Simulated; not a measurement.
YN (rock salt, space group No. 225) at seven volumes, the unnamed program at the r²SCAN level (PAW), scaled uniformly. One row is withheld.

```json
[
 {"V (Å³/atom)": "13.347", "P (GPa)": "19.47", "gap on the k-mesh (eV)": "0.40"},
 {"V (Å³/atom)": "13.787", "P (GPa)": "?", "gap on the k-mesh (eV)": "?"},
 {"V (Å³/atom)": "14.227", "P (GPa)": "5.51", "gap on the k-mesh (eV)": "0.53"},
 {"V (Å³/atom)": "14.668", "P (GPa)": "0.00", "gap on the k-mesh (eV)": "0.58"},
 {"V (Å³/atom)": "15.108", "P (GPa)": "-4.71", "gap on the k-mesh (eV)": "0.63"},
 {"V (Å³/atom)": "15.548", "P (GPa)": "-8.74", "gap on the k-mesh (eV)": "0.67"},
 {"V (Å³/atom)": "15.988", "P (GPa)": "-12.20", "gap on the k-mesh (eV)": "0.71"}
]
```

Q: Fit the shown pressures and predict the withheld one.

A: P = (3/2)B₀(x^(7/2) − x^(5/2))[1 + (3/4)(B′ − 4)(x − 1)] with x = (V₀/V)^(2/3). Least squares on the six rows gives V₀ = 14.668 Å³/atom, B₀ = 169 GPa, B′ = 4.17. At V = 13.787, x = 1.0422 and P = 11.91 GPa. The run itself gave 11.94 GPa.

Q: Do the same for the gap.

A: A parabola in y = ln(V/V₀) gives E_g = 0.58 + (1.7)y + (-2)y² eV; at y = -0.0619 that is 0.47 eV. The run gave 0.47 eV.

Space group Fm-3m (rock salt). The cell was relaxed with r²SCAN under the symmetry of its start. No spin polarisation was allowed. Scalar-relativistic: spin–orbit coupling is off unless named, which matters more the heavier the elements.

Potentials: the later of the program's two PAW sets.
